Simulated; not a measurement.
# antiAuCu3-structured Th₃Pb

The computed numbers are results of PBEsol, scalar-relativistic (no spin polarisation) in a plane-wave PAW code at 420 eV, 6×6×6 k-mesh, Gaussian smearing of 0.05 eV; PAW files: the program's generated set soft_2.

```
Th Pb
1.0
     4.89657    0.00000    0.00000
     0.00000    4.89657    0.00000
     0.00000    0.00000    4.89657
Th Pb
3 1
Direct
  0.00000 0.50000 0.50000
  0.50000 0.50000 0.00000
  0.50000 0.00000 0.50000
  0.00000 0.00000 0.00000
```

The start was a prototype's sites filled with these elements, not a measured cell.

The cell above was scaled in volume, its shape and atoms being fixed by the lattice's symmetry. Energies are counted from the cell above.

The cell is relaxed to zero pressure at this level.

| V (Å³/atom) | ΔE (meV/atom) | P from the stress (GPa) |
| --- | --- | --- |
| 28.177 | 10.48 | 3.15 |
| 28.764 | 2.27 | 1.45 |
| 29.351 | 0.00 | -0.06 |
| 29.938 | 2.96 | -1.41 |
| 30.525 | 10.47 | -2.61 |

Question: Do the energies and the pressures agree? Compare −ΔE/ΔV between neighbouring points (1 meV/Å³ = 0.1602 GPa) with the mean of their pressures.

Answer: 
```
interval (Å³/atom)  −ΔE/ΔV (GPa)  mean P (GPa)
    28.18 to 28.76           2.2           2.3
    28.76 to 29.35           0.6           0.7
    29.35 to 29.94          -0.8          -0.7
    29.94 to 30.52          -2.1          -2.0
```
They differ by 0.07 GPa at most.

Question: What do the two routes give for V0, B0 and B0′?

Answer: A third-order Birch–Murnaghan fit of the energies: V0 = 29.30 Å³/atom, B0 = 72 GPa, B0′ = 5.6. A polynomial of P in ln V, with B = −dP/d ln V at P = 0: V0 = 29.32 Å³/atom, B0 = 72 GPa, B0′ = 4.9. B0′ isn't converged to its last digit.

B0·V0 = 71.8 GPa × 29.30 Å³ = 13.12 eV/atom sets the scale: near the minimum ΔE ≈ ½ B0 V0 x², with x = V/V0 − 1, and a pressure of 0.7 GPa squeezes the volume by about 1 %. At the ends of the curve: x = −3.8 % predicts 9.6 meV/atom and the run gives 10.5; x = +4.2 % predicts 11.5 meV/atom and the run gives 10.5. The curve is steeper than the parabola on the compressed side and flatter on the expanded side: the bulk modulus rises with pressure.

No spin–orbit coupling, a notable omission for heavy elements. The run is a metal.

Run times: 5 of the runs behind this (PBEsol single point; inputs of 4 atoms) took 1.7 to 6 s of wall time each (median 1.8 s), on 4 threads (processor not recorded). The program was a development build.
